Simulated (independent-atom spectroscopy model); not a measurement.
# X-ray reflectivity of Al₂O₃ / Fe / InP

Simulated: specular X-ray reflectivity by Parratt recursion with Névot-Croce roughness and Henke factors; no beam divergence or background; θ is the grazing angle of incidence, not 2θ. Photon energy 10000 eV; layers from the top.

| layer | density (g/cm³) | thickness (nm) | roughness of its top (nm) |
| --- | --- | --- | --- |
| Al₂O₃ | 3.65 | 2.38 | 0.79 |
| Fe | 6.77 | 8.75 | 0.17 |
| InP | 4.81 | substrate | 0.12 |

```
θ (°)  log₁₀ R
  0.1    -0.01
 0.15    -0.03
  0.2    -0.05
 0.25    -0.16
  0.3    -0.45
 0.35    -0.90
  0.4    -1.58
 0.45    -2.52
  0.5    -2.67
 0.55    -2.51
  0.6    -2.62
 0.65    -2.92
  0.7    -3.35
 0.75    -3.82
  0.8    -4.13
 0.85    -4.50
  0.9    -4.95
 0.95    -4.35
    1    -3.93
 1.05    -3.77
  1.1    -3.78
 1.15    -3.97
  1.2    -4.38
 1.25    -5.17
  1.3    -4.89
 1.35    -4.39
  1.4    -4.20
 1.45    -4.18
  1.5    -4.32
 1.55    -4.63
  1.6    -5.21
 1.65    -5.98
  1.7    -5.23
 1.75    -4.86
  1.8    -4.72
 1.85    -4.73
  1.9    -4.87
 1.95    -5.17
    2    -5.77
 2.05    -6.94
  2.1    -5.77
 2.15    -5.33
  2.2    -5.15
 2.25    -5.14
  2.3    -5.25
 2.35    -5.52
  2.4    -6.07
 2.45    -7.49
  2.5    -6.20
 2.55    -5.71
  2.6    -5.51
 2.65    -5.47
  2.7    -5.57
 2.75    -5.83
  2.8    -6.35
 2.85    -7.96
  2.9    -6.59
 2.95    -6.05
    3    -5.84
 3.05    -5.79
```

The reflectivity stays below one half from 0.3° on. Away from its ends the grid shows 7 minima deeper than 0.02 in log₁₀ R, and log₁₀ R is -5.8 at 3.05°.
